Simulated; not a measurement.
NaYS2:
```
NaYS2
1.0
    1.98778     1.14765     6.61950
   -1.98778     1.14765     6.61950
    0.00000    -2.29529     6.61950
Na Y S
1 1 2
Direct
  0.00000   0.00000   0.00000
  0.50000   0.50000   0.50000
  0.24282   0.24282   0.24282
  0.75718   0.75718   0.75718
```

Relaxed with r²SCAN. Special points in fractions of this cell's reciprocal vectors: Γ (0.000, 0.000, 0.000); T (0.500, 0.500, 0.500); H2 (0.813, 0.187, 0.500); H0 (0.500, -0.187, 0.187); L (0.500, 0.000, 0.000); S0 (0.343, -0.343, 0.000); S2 (0.657, 0.000, 0.343); F (0.500, 0.000, 0.500).

**Question.** List the band energies nearest the valence-band maximum at these points for the unnamed program at the r²SCAN with spin–orbit coupling level (PAW).

**Answer.** In eV from the valence-band maximum; about four levels below and three above (degenerate sets whole), none deeper than 8.9 eV; points with the same levels are listed once.

```json
[
 {"k": "Γ", "below": "-0.05 -0.05 0.00 0.00", "above": "3.92 3.92 3.93 3.93"},
 {"k": "T", "below": "-0.18 -0.18 -0.11 -0.11", "above": "3.96 3.96 3.96 3.96"},
 {"k": "H2", "below": "-1.26 -1.26 -0.97 -0.97", "above": "4.20 4.20 4.66 4.66"},
 {"k": "L", "below": "-1.13 -1.13 -0.73 -0.73", "above": "3.17 3.17 5.71 5.71"},
 {"k": "S0", "below": "-1.30 -1.30 -1.01 -1.01", "above": "4.24 4.24 4.91 4.91"},
 {"k": "F", "below": "-0.92 -0.92 -0.83 -0.83", "above": "2.67 2.67 5.72 5.72"}
]
```

Space group R-3m. The first step of the workflow began from a Materials Project structure, measured or hypothetical; the Crystallography Open Database files this formula in space group No. 166, but the cells were not matched. Its standing as an ambient phase is unchecked. The cell was relaxed with r²SCAN under the symmetry of its start; its stability against distortions is not shown here. The run is not spin-polarised.

Potentials: the later of the program's two PAW sets.
